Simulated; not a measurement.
Polymorphs of ZnS, each relaxed with DFT-PBEsol with PAW potentials:

A: zinc blende (F-43m)
a = b = c = 5.3565 Å, α = β = γ = 90.00°

```json
[
 {"atom": "S", "site": "4c", "symmetry": "-43m", "x": "0.2500", "y": "0.2500", "z": "0.2500"},
 {"atom": "Zn", "site": "4a", "symmetry": "-43m", "x": "0.0000", "y": "0.0000", "z": "0.0000"}
]
```

B: NiAs type (P6_3/mmc)
a = b = 3.5650 Å, c = 5.8165 Å, α = β = 90.00°, γ = 120.00°

```json
[
 {"atom": "Zn", "site": "2a", "symmetry": "-3m.", "x": "0.0000", "y": "0.0000", "z": "0.0000"},
 {"atom": "S", "site": "2c", "symmetry": "-6m2", "x": "0.3333", "y": "0.6667", "z": "0.2500"}
]
```

Order them by energy per atom at 0 K (lowest first) at the level PBEsol.

A (+0 meV/atom), B (+295 meV/atom)

Give each one's gap.

A 2.09 eV; B 0.28 eV.

Typed or built starts, not in the databases checked: B. Not the usual ambient phase: B. All cells were relaxed under the symmetry of their starts (and spin orders); stability against distortions was not tested throughout.

Energies hold the estimated change up to a 700 eV cutoff; steps of a few meV lie near the error of the meshes.

Potentials: the later of the program's two PAW sets.
